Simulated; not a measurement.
# How far is this TiGe2 from the hull?

These are results of DFT PBE, scalar-relativistic, plane waves, PAW, not measurements. Settings: cutoff 420 eV, Γ-centred meshes spaced at most about 0.3 Å⁻¹, and about 0.25 Å⁻¹ or finer for metals (2π included), Gaussian smearing. No spin polarisation.

The zero of energy is the elements' standard structures at the same level; no fitted shifts are applied.

These are static total energies at zero pressure.

The competitors are the elements and 6 reference phases of this chemical system (from databases or known types: Ti3Ge, Ti5Ge3, Ti5Ge4, Ti6Ge5, TiGe, TiGe2), relaxed at the same level; other known phases may be missing.

The candidate was reached from: Y2In type (P6_3/mmc).

```yaml
crystal:
  lattice:
    - [4.76002, 0.00000, 0.00000]
    - [-2.38001, 4.12230, 0.00000]
    - [0.00000, 0.00000, 5.25956]
  atoms:
    - { symbol: Ti, position: [0.33333, 0.66667, 0.25000] }
    - { symbol: Ti, position: [0.66667, 0.33333, 0.75000] }
    - { symbol: Ge, position: [0.33333, 0.66667, 0.75000] }
    - { symbol: Ge, position: [0.66667, 0.33333, 0.25000] }
    - { symbol: Ge, position: [0.00000, 0.00000, 0.00000] }
    - { symbol: Ge, position: [0.00000, 0.00000, 0.50000] }
```

Problem. Is it stable, and against what?

Solution. Not the lowest form: another structure of the same formula lies lower. Its formation energy is -0.044 eV/atom. The lowest competing phase at this composition is this:

```tsv
phase	space group	source	share of atoms	ΔE_f (eV/atom)
TiGe2	Fddd (No. 70)	COD	1.0000	-0.424
```

The candidate lies 0.38 eV/atom above this phase. The candidate matches no cell in the subsets of the Crystallography Open Database and the Materials Project at hand. A phase this far over the hull is unlikely to be made. It has the Ni2In type. It holds Ge–Ge chains (shortest 2.63 Å).
